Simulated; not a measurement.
Stress against strain in ZrBr

```
CELL_PARAMETERS angstrom
1.75155 1.01126 9.35700
-1.75155 1.01126 9.35700
0.00000 -2.02252 9.35700
ATOMIC_POSITIONS crystal
Zr 0.20920 0.20920 0.20920
Zr 0.79080 0.79080 0.79080
Br 0.39170 0.39170 0.39170
Br 0.60830 0.60830 0.60830
```

Atom numbers follow the list: Zr1, Zr2, Br3, Br4.

Conventional cell: a = 3.503 Å, b = 3.503 Å, c = 28.071 Å, α = 90.00°, β = 90.00°, γ = 120.00°. Around Zr (atom 1) lie 3 Br at 2.74 Å and 3 Zr at 3.13 Å. Br (atom 3) has 3 Zr at 2.74 Å as nearest neighbours.

The cell comes from COD entry 4343762, which wasn't checked; take it as a given geometry.

The calculation used DFT, LDA, all-electron LAPW, scalar-relativistic.

The runs use a Γ-centred 10×10×10 k mesh, Fermi–Dirac smearing of 0.02 eV, basis error target 0.5 meV/atom, no spin polarisation.

The strain is applied along the Cartesian axes of the cell as listed (the other components stay zero). Fractional coordinates are held (clamped ions).

σ is the change of stress from the unstrained cell, whose pressure is -3.23 GPa (positive in compression); in σ tension is positive, so slopes are stress–strain coefficients at that pressure. In a metal the k mesh adds noise.

Only quantities that a quadratic follows smoothly over the whole series are listed; rougher ones are left out.

```
εxx = εyy  σzz (GPa)  σxx (GPa)
  -0.0200      -2.38      -3.42
   0.0000       0.00       0.00
   0.0100       0.95       1.51
   0.0200       1.74       2.90
```

Fit the series and read off the stiffness at zero strain.

Least-squares fits y = p0 + p1 x + p2 x² to the rows give σzz (GPa): p1 = 103, p2 = -800; σxx (GPa): p1 = 158, p2 = -650. So C13 + C23 = 103 GPa and C11 + C12 = 158 GPa, for these axes.

One run, at εxx = εyy = -0.0100, is withheld. Predict its row.

The fits give -1.11, -1.65; the run gave -1.11, -1.63.

Cost: 5 timed runs behind this (inputs of 4 atoms) needed 2 to 3.7 min of wall time each (median 3.6 min), on one thread of Arm Neoverse V1 or Intel Xeon 6975P-C (Granite Rapids). Launch command: `dft run input.yaml --threads 1 --pin off --max-ram 4096MiB --backend cpu --events-out ev --progress --plain --runs-dir out`. The hosts were shared, so the times are rough. The program was a development build.
